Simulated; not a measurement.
HfSO in space group P2_13 (No. 198; Hf on 4a, S on 4a, O on 4a) at seven volumes, plane-wave PAW r²SCAN, shape and atoms relaxed at each. One row is withheld.

| V (Å³/atom) | P (GPa) | gap on the k-mesh (eV) |
|---|---|---|
| 13.904 | 17.55 | 3.15 |
| 14.362 | 10.74 | 3.21 |
| 14.821 | ? | ? |
| 15.279 | 0.01 | 3.29 |
| 15.738 | -4.17 | 3.32 |
| 16.196 | -7.71 | 3.35 |
| 16.654 | -10.67 | 3.38 |

**Question.** Fit the shown pressures and predict the withheld one.

**Answer.** P = (3/2)B₀(x^(7/2) − x^(5/2))[1 + (3/4)(B′ − 4)(x − 1)] with x = (V₀/V)^(2/3). Least squares on the six rows gives V₀ = 15.280 Å³/atom, B₀ = 151 GPa, B′ = 4.49. At V = 14.821, x = 1.0205 and P = 4.93 GPa. The run itself gave 4.94 GPa.

**Question.** Do the same for the gap.

**Answer.** A parabola in y = ln(V/V₀) gives E_g = 3.29 + (1.2)y + (-2)y² eV; at y = -0.0305 that is 3.25 eV. The run gave 3.25 eV.

The first step of the workflow began from a Materials Project structure, measured or hypothetical; the Crystallography Open Database copy checked does not list it. Whether it is the stable phase at ambient conditions was not checked. The r²SCAN relaxation kept the symmetry of its start; whether a distortion lowers the energy is not shown. The run is not spin-polarised. Scalar-relativistic: spin–orbit coupling is off unless named, which matters more the heavier the elements.

Potentials: the earlier of the program's two PAW sets. The files were generated under PBE; for other functionals the program regenerates the frozen cores, and for LDA and PBEsol the local potential too.
